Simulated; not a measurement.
FeCo: computed property card

FeCo:
```
FeCo
1.0
    0.00000     2.79467     2.79467
    2.79467     0.00000     2.79467
    2.79467     2.79467     0.00000
Fe Co
2 2
Direct
  0.25000   0.25000   0.25000
  0.00000   0.00000   0.00000
  0.50000   0.50000   0.50000
  0.75000   0.75000   0.75000
```
The run is spin-polarised; directions of the spins, atom by atom: ↑ ↑ ↑ ↑.

Space group Fd-3m (No. 227); conventional cell a = b = c = 5.5893 Å, α = β = γ = 90.00°.

Method: the unnamed program at the PBEsol level (PAW). Geometry: relaxed at this level of theory. Other levels are named where they apply.

Cell and energy:

```
Property                                                            Result
-----------------------------------------------------  -------------------
Volume per atom                                                   10.91 Å³
Density                                                         8.73 g/cm³
Formation energy from the elements (no fitted shifts)  2.7 kJ/mol of atoms
```

Electronic structure:

```
Item                                                                       Result
------------------------------------  -------------------------------------------
Electronic character                                            metallic (no gap)
Density of states at the Fermi level  1.1 states/eV per atom (mean over ±0.08 eV)
```

Magnetism:

```
Quantity                   Value
--------------  ----------------
Magnetic order     ferromagnetic
Net moment      2.14 μB per atom
```

Mechanics:

```
Quantity                                Value
----------------------------------  ---------
Bulk modulus (Birch–Murnaghan fit)  2180 kbar
Pressure derivative B′                    4.3
```

A made-up cell: these elements were put on the sites of a structure type; neither database checked (COD, Materials Project) lists it. It is not the phase usual at ambient conditions (space group No. 221). The PBEsol relaxation kept the symmetry of its start; its stability against distortions is not shown here. Magnetic state: ferromagnetic, chosen from 5 collinear starts compared on coarse meshes (ties went to the first, and starts can fall back to one state), not a proven ground state. The references are the lowest solids computed at this level, not always the standard phases.

Potentials: the earlier of the program's two PAW sets. The files were generated under PBE; for other functionals the program regenerates the frozen cores, and for LDA and PBEsol the local potential too.
